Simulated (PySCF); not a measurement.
## Data sheet of F3Hf+ (SMILES [F][Hf+]([F])[F])

| quantity | value | level | conditions |
|---|---|---|---|
| highest occupied level | -19.70 eV | CAM-B3LYP/def2-TZVPD, PySCF | [1] |
| highest occupied level | -16.15 eV | PBE/def2-TZVPD, PySCF | [1] |
| mean static polarisability | 26.4 bohr³ | CAM-B3LYP/def2-TZVPD, PySCF | [1] |
| mean static polarisability | 28.8 bohr³ | PBE/def2-TZVPD, PySCF | [1] |
| orbital gap | 10.81 eV | CAM-B3LYP/def2-TZVPD, PySCF | [1] |
| orbital gap | 5.74 eV | PBE/def2-TZVPD, PySCF | [1] |

[1] gas phase, geometry PBE0-D3(BJ)/def2-TZVP.

Each value carries the errors of the level beside it; levels differ from row to row.
